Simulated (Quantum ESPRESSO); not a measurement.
Field gradients of CaCl₂ from PBE PAW (JTH datasets; density from pw.x of a modified build of Quantum ESPRESSO, gradients reconstructed from it by a script). The input of pw.x:

```
&CONTROL
  calculation = 'scf'
  prefix = 'x'
  pseudo_dir = './pseudo'
  outdir = './out'
  tprnfor = .true.
/
&SYSTEM
  ibrav = 0
  nat = 6
  ntyp = 2
  ecutwfc = 50
  ecutrho = 200
  occupations = 'fixed'
  nbnd = 28
/
&ELECTRONS
  conv_thr = 1e-11
/
ATOMIC_SPECIES
Ca 40.078 Ca.GGA_PBE-JTH.UPF
Cl 35.450 Cl.GGA_PBE-JTH.UPF
CELL_PARAMETERS angstrom
    6.248246400000     0.000000000000     0.000000000000
    0.000000000000     6.401013300000     0.000000000000
    0.000000000000     0.000000000000     4.262365800000
ATOMIC_POSITIONS crystal
Ca     0.500000000000     0.500000000000     0.500000000000
Ca     0.000000000000    -0.000000000000     0.000000000000
Cl     0.783252442800     0.174182194200     0.500000000000
Cl     0.216747557200     0.825817805800     0.500000000000
Cl     0.283252442800     0.325817805800     0.000000000000
Cl     0.716747557200     0.674182194200     0.000000000000
K_POINTS automatic
4 4 6 0 0 0
```
The cell was made here from a computed Materials Project entry: strained by +2 % along the third axis of the standard frame and by -1 % across it, atoms relaxed (PBE without dispersion, pw.x of Quantum ESPRESSO, symmetry kept). The parent is CaCl2 in Pnnm; whether this form has been observed was not checked. Stability against distortions was not tested.

Vzz is the sum of three terms, each taken along its main axis: the smooth valence density, the ions (nucleus and frozen core) with the augmentation charges of all other spheres, and the all-electron minus smooth density in the atom's own sphere. The split hangs on the datasets.  Cores are frozen. Against all-electron runs on small test molecules, this scheme's |Vzz| missed by −3 to −9 % on Cl. Ca had no test against all-electron runs.

| site | smooth valence density | ions and other spheres | own sphere | Vzz (a.u.) |
|---|---|---|---|---|
| Ca (atoms 1, 2) | 0.062 | -0.062 | ? | ? |
| Cl (atoms 3, 4, 5, 6) | 0.148 | -0.178 | ? | ? |

Problem. Some entries are withheld; supply them.

Solution. 
- Ca (atoms 1, 2), own sphere: 0.124
- Ca (atoms 1, 2), Vzz (a.u.): 0.124
- Cl (atoms 3, 4, 5, 6), own sphere: -0.483
- Cl (atoms 3, 4, 5, 6), Vzz (a.u.): -0.513
